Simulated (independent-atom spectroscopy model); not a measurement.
Peak areas are calculated for a homogeneous solid (computed cross sections, dipole angular factors, TPP-2M paths, tabulated binding energies of the elements, no chemical shifts). The TPP-2M gap parameter is set to 0, which shortens the paths if the solid is an insulator. Listed are full shells bound by more than 14 eV, with kinetic energy above 150 eV and area above 1 % of the strongest (a doublet is listed only if both partners pass the cuts on binding and kinetic energy, and then whole if its stronger partner passes 1 %); Auger lines and the 2s levels of N, O and F are left out, and shallow levels are bands in real solids. Conditions: photon energy 1486.7 eV, 60° between source and analyser; density 4.763 g/cm³.

Task: Every element of the compound shows at least one peak. Which elements are present, and in what ratio?

| binding energy (eV) | relative intensity |
| --- | --- |
| 18.7 | 13.7 |
| 25.4 | 3.3 |
| 41.7 | 22.8 |
| 44.3 | 2.3 |
| 100.0 | 26.6 |
| 103.5 | 13.8 |
| 141.2 | 33.1 |
| 146.2 | 17.1 |
| 159.5 | 14.2 |
| 204.7 | 16.2 |
| 346.2 | 17.6 |
| 349.7 | 9.0 |
| 438.4 | 13.6 |
| 1116.4 | 100.0 |
| 1143.2 | 49.0 |
| 1299.0 | 19.6 |

In this model the signal per atom, relative to the largest, is 1.00 for the peak at 1116.4, 0.352 for the peak at 346.2, 0.331 for the peak at 141.2.

Result: CaGa₂As₂. Assignments: 18.7 Ga 3d, 25.4 Ca 3p, 41.7 As 3d, 44.3 Ca 3s, 100.0 Ga 3p3/2, 103.5 Ga 3p1/2, 141.2 As 3p3/2, 146.2 As 3p1/2, 159.5 Ga 3s, 204.7 As 3s, 346.2 Ca 2p3/2, 349.7 Ca 2p1/2, 438.4 Ca 2s, 1116.4 Ga 2p3/2, 1143.2 Ga 2p1/2, 1299.0 Ga 2s. Intensity over signal per atom gives Ga 100.0/1.00 ≈ 100, Ca 17.6/0.352 ≈ 50, As 33.1/0.331 ≈ 100, in the ratio 2 : 1 : 2.
